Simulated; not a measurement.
C in space group P6_222 (No. 180; C on 3c) under volume change, plane-wave PAW PBEsol, shape and atoms relaxed at each volume.

| V (Å³/atom) | E − E(relaxed) (meV/atom) | P (GPa) | gap on the k-mesh (eV) |
|---|---|---|---|
| 4.913 | 71.0 | 50.49 | 1.57 |
| 5.075 | 30.0 | 31.17 | 1.64 |
| 5.237 | … | … | … |
| 5.399 | 0.0 | 0.00 | 1.77 |
| 5.561 | … | … | … |
| 5.723 | 24.7 | -23.33 | 1.88 |
| 5.885 | 53.1 | -32.68 | 1.93 |

Problem. Fill in the missing entries.

Solution. 
- 5.561, E − E(relaxed) (meV/atom): 6.5
- 5.561, P (GPa): -12.51
- 5.561, gap on the k-mesh (eV): 1.83
- 5.237, E − E(relaxed) (meV/atom): 7.1
- 5.237, P (GPa): 14.46
- 5.237, gap on the k-mesh (eV): 1.71

Problem. What does a third-order Birch–Murnaghan fit give for V₀, B₀ and B′?

Solution. V₀ = 5.40 Å³/atom, B₀ = 447 GPa, B′ = 3.8.

Problem. How does the gap respond to pressure near equilibrium?

Solution. dE_g/d ln V ≈ 2.0 eV, so dE_g/dP = −(dE_g/d ln V)/B₀ ≈ -4.4 meV/GPa (for the gap sampled on this mesh).

The start of the workflow was typed in or built on a structure type; neither database checked (COD, Materials Project) lists it. It is not the phase usual at ambient conditions (space group No. 194, 227). The cell was relaxed with PBEsol under the symmetry of its start; whether a distortion lowers the energy is not shown.

Potentials: the earlier of the program's two PAW sets. The files were generated under PBE; for other functionals the program regenerates the frozen cores, and for LDA and PBEsol the local potential too.
